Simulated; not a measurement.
MoSe$_{2}$ (R3m), relaxed with PBE (plane waves, PAW): a = b = 3.3206 Å, c = 22.9722 Å, α = β = 90.00°, γ = 120.00°.

* **gap (eV)**: 1.45
* **ΔH_f (eV/atom)**: -0.68

Question: The same phase is relaxed and computed with PBE+D3(BJ) in the same code. What are the cell and these values now?

Answer: a = 3.283 Å, b = 3.283 Å, c = 18.991 Å, α = 90.00°, β = 90.00°, γ = 120.00°.

- gap (eV) = 0.74
- ΔH_f (eV/atom) = -0.68

Not the usual ambient phase: MoSe2, R3m (Mo on 3a, Se on 3a, Se on 3a). Weakly bound layers, chains or molecules computed without a dispersion correction, so cells and soft constants are ill determined: MoSe2, R3m (Mo on 3a, Se on 3a, Se on 3a) with PBE. All cells were relaxed under the symmetry of their starts (and spin orders); stability against distortions was not tested throughout. Rows with no word on spin ran without spin polarisation. Scalar-relativistic: spin–orbit coupling is off unless named, which matters more the heavier the elements.

Potentials: the later of the program's two PAW sets.

The program is a plane-wave DFT code.

Formation energies count from the lowest solids of the elements computed at the same level, not from gases.
